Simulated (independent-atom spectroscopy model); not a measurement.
**X-ray reflectivity of AlAs / Si**

Calculated: specular X-ray reflectivity by Parratt recursion with Névot-Croce roughness and Henke factors; no beam divergence or background; θ is the grazing angle of incidence, not 2θ. Photon energy 6930.3 eV; layers from the top.

```csv
layer,density (g/cm³),thickness (nm),roughness of its top (nm)
AlAs,3.22,2.8,0.93
Si,2.33,substrate,0.81
```

| θ (°) | log₁₀ R |
| --- | --- |
| 0.1 | -0.01 |
| 0.15 | -0.02 |
| 0.2 | -0.03 |
| 0.25 | -0.10 |
| 0.3 | -0.94 |
| 0.35 | -1.37 |
| 0.4 | -1.68 |
| 0.45 | -1.93 |
| 0.5 | -2.14 |
| 0.55 | -2.33 |
| 0.6 | -2.51 |
| 0.65 | -2.67 |
| 0.7 | -2.83 |
| 0.75 | -2.98 |
| 0.8 | -3.13 |
| 0.85 | -3.28 |
| 0.9 | -3.42 |
| 0.95 | -3.57 |
| 1 | -3.71 |
| 1.05 | -3.86 |
| 1.1 | -4.01 |
| 1.15 | -4.17 |
| 1.2 | -4.32 |
| 1.25 | -4.49 |
| 1.3 | -4.65 |
| 1.35 | -4.82 |
| 1.4 | -4.99 |
| 1.45 | -5.17 |
| 1.5 | -5.35 |
| 1.55 | -5.54 |
| 1.6 | -5.73 |
| 1.65 | -5.92 |
| 1.7 | -6.12 |
| 1.75 | -6.31 |
| 1.8 | -6.49 |
| 1.85 | -6.66 |
| 1.9 | -6.82 |
| 1.95 | -6.97 |
| 2 | -7.09 |
| 2.05 | -7.21 |
| 2.1 | -7.32 |
| 2.15 | -7.42 |
| 2.2 | -7.52 |
| 2.25 | -7.62 |
| 2.3 | -7.73 |
| 2.35 | -7.84 |
| 2.4 | -7.96 |
| 2.45 | -8.08 |
| 2.5 | -8.21 |
| 2.55 | -8.35 |

The reflectivity stays below one half from 0.3° on. Away from its ends the grid shows no minima deeper than 0.02 in log₁₀ R, and log₁₀ R is -8.3 at 2.55°.
